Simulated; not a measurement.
Mg2H6Os:
Space group Fm-3m (No. 225); a = b = c = 6.618 Å, α = β = γ = 90.00°

| atom | site | symmetry | x | y | z |
|---|---|---|---|---|---|
| Mg | 8c | -43m | 0.2500 | 0.2500 | 0.2500 |
| H | 24e | 4m.m | 0.0000 | 0.0000 | 0.2556 |
| Os | 4a | m-3m | 0.0000 | 0.0000 | 0.0000 |
(The calculation used a cell of 9 atoms; values per cell refer to that cell.)

Relaxed with PBEsol.

**Question.** Which orbitals make up the states near the band edges at the PBEsol level (PAW)?

**Answer.** Top 1 eV of the valence band: Os 5d 79 %, H 1s 16 %. Bottom 1 eV of the conduction band: H 1s 30 %, Os 5d 26 %, Mg 3s 25 %, outside the projected shells 18 %. Projections are on Löwdin-orthogonalised atomic valence shells; empty p or d shells of many metals are not among them.

**Question.** Tabulate the density of states.

**Answer.** States/eV per cell of 9 atoms, in 0.25 eV bins, energy from the valence-band maximum.

| E (eV) | total | H 1s | Os 5d | Mg 3s |
|---|---|---|---|---|
| -7.85 | 0.54 | 0.28 | 0.00 | 0.13 |
| -7.60 | 0.63 | 0.34 | 0.01 | 0.14 |
| -7.35 | 0.75 | 0.41 | 0.01 | 0.15 |
| -7.10 | 0.91 | 0.51 | 0.02 | 0.16 |
| -6.85 | 1.28 | 0.72 | 0.05 | 0.18 |
| -6.60 | 1.41 | 0.83 | 0.09 | 0.13 |
| -6.35 | 1.20 | 0.72 | 0.09 | 0.08 |
| -6.10 | 0.23 | 0.14 | 0.02 | 0.01 |
| -5.85 | 0.29 | 0.20 | 0.07 | 0.01 |
| -5.60 | 2.03 | 1.36 | 0.40 | 0.14 |
| -5.35 | 1.38 | 0.88 | 0.31 | 0.07 |
| -5.10 | 1.64 | 0.97 | 0.48 | 0.07 |
| -4.85 | 1.07 | 0.60 | 0.38 | 0.03 |
| -4.60 | 0.70 | 0.37 | 0.31 | 0.01 |
| -4.35 | 4.81 | 2.26 | 2.39 | 0.12 |
| -4.10 | 5.25 | 2.60 | 1.99 | 0.57 |
| -3.85 | 3.40 | 1.73 | 1.16 | 0.43 |
| -3.60 | 1.36 | 0.77 | 0.33 | 0.20 |
| -3.35 | 1.15 | 0.71 | 0.18 | 0.19 |
| -3.10 | 1.68 | 1.03 | 0.28 | 0.25 |
| -2.85 | 1.73 | 1.11 | 0.27 | 0.22 |
| -2.60 | 1.49 | 1.00 | 0.22 | 0.16 |
| -2.35 | 1.61 | 1.13 | 0.25 | 0.12 |
| -2.10 | 1.65 | 1.16 | 0.28 | 0.09 |
| -1.85 | 1.94 | 1.34 | 0.38 | 0.08 |
| -1.60 | 2.30 | 1.41 | 0.61 | 0.13 |
| -1.35 | 2.81 | 1.49 | 0.98 | 0.15 |
| -1.10 | 3.42 | 1.52 | 1.54 | 0.13 |
| -0.85 | 3.35 | 1.03 | 2.02 | 0.10 |
| -0.60 | 4.26 | 0.68 | 3.27 | 0.10 |
| -0.35 | 6.97 | 1.21 | 5.41 | 0.06 |
| -0.10 | 7.70 | 0.65 | 6.83 | 0.02 |
| 0.15 | 0.00 | 0.00 | 0.00 | 0.00 |
| 0.40 | 0.00 | 0.00 | 0.00 | 0.00 |
| 0.65 | 0.00 | 0.00 | 0.00 | 0.00 |
| 0.90 | 0.00 | 0.00 | 0.00 | 0.00 |
| 1.15 | 0.00 | 0.00 | 0.00 | 0.00 |
| 1.40 | 0.00 | 0.00 | 0.00 | 0.00 |
| 1.65 | 0.00 | 0.00 | 0.00 | 0.00 |
| 1.90 | 0.00 | 0.00 | 0.00 | 0.00 |
| 2.15 | 0.00 | 0.00 | 0.00 | 0.00 |
| 2.40 | 0.00 | 0.00 | 0.00 | 0.00 |
| 2.65 | 0.00 | 0.00 | 0.00 | 0.00 |
| 2.90 | 0.00 | 0.00 | 0.00 | 0.00 |
| 3.15 | 0.00 | 0.00 | 0.00 | 0.00 |
| 3.40 | 0.52 | 0.19 | 0.22 | 0.03 |
| 3.65 | 1.17 | 0.39 | 0.37 | 0.21 |
| 3.90 | 3.00 | 0.85 | 0.69 | 0.91 |
| 4.15 | 2.05 | 0.59 | 0.49 | 0.55 |
| 4.40 | 0.59 | 0.17 | 0.13 | 0.13 |
| 4.65 | 0.22 | 0.05 | 0.03 | 0.06 |
| 4.90 | 0.15 | 0.03 | 0.02 | 0.04 |
| 5.15 | 0.12 | 0.03 | 0.01 | 0.03 |
| 5.40 | 1.21 | 0.38 | 0.31 | 0.12 |
| 5.65 | 2.57 | 0.73 | 0.62 | 0.51 |
| 5.90 | 6.40 | 1.16 | 1.29 | 2.55 |
| 6.15 | 2.86 | 0.67 | 0.48 | 0.92 |
| 6.40 | 2.07 | 0.49 | 0.27 | 0.63 |
| 6.65 | 3.20 | 0.65 | 0.38 | 1.03 |
| 6.90 | 2.95 | 0.56 | 0.30 | 0.63 |
| 7.15 | 4.15 | 0.47 | 0.29 | 0.34 |
| 7.40 | 3.48 | 0.32 | 0.24 | 0.22 |
| 7.65 | 3.06 | 0.34 | 0.22 | 0.22 |
| 7.90 | 2.95 | 0.43 | 0.23 | 0.28 |
| 8.15 | 2.80 | 0.40 | 0.19 | 0.26 |

The workflow started from a Materials Project entry (that database holds measured and hypothetical structures alike); the Crystallography Open Database copy checked does not list it. Its standing as an ambient phase is unchecked. The PBEsol relaxation kept the symmetry of its start; whether a distortion lowers the energy is not shown. The run is not spin-polarised. Scalar-relativistic: spin–orbit coupling is off unless named, which matters more the heavier the elements.

Potentials: the later of the program's two PAW sets.
